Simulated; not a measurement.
According to LDA in a plane-wave PAW code, WN in the hexagonal phase (P-6m2; N on 1a, W on 1d) relaxes to a = 2.826 Å, c = 2.860 Å. N has 6 nearest neighbours from 2.17 Å (trigonal prismatic); W has 6 nearest neighbours from 2.17 Å (trigonal prismatic). Against the elements it lies at -0.45 eV/atom, with no fitted shifts.

Electronic character: metallic (no gap).

The bulk modulus is 422 GPa. The relaxed-ion elastic constants in GPa are C11 = 710, C12 = 222, C13 = 298, C33 = 778, C44 = 133. The elastic constants imply a Debye temperature near 520 K. The highest mode at Γ lies at 14.74 THz.

The workflow started from an entry of the Crystallography Open Database (COD), which files this formula under 2 space groups. Whether it is the stable phase at ambient conditions was not checked. Symmetry was held in the LDA relaxation; of distortions, only those at the zone centre were tested. The run is not spin-polarised. With an odd number of electrons in the cell and no spin polarisation, the count alone makes it a metal. As this level gives no gap, shear constants depend on the k-mesh and smearing (Fermi–Dirac, 0.1 eV here). As this level gives no gap, phonon frequencies hold no LO–TO term and depend on the k-mesh and smearing (Fermi–Dirac, 0.1 eV here). On the denser mesh and wider smearing of the elastic run this cell carries a stress of 0.3 GPa. The references are the lowest solids computed at this level, not always the standard phases (solids in place of the gases). Spin–orbit coupling is left out wherever it is not named.

Potentials: the earlier of the program's two PAW sets. The files were generated under PBE; for other functionals the program regenerates the frozen cores, and for LDA and PBEsol the local potential too.
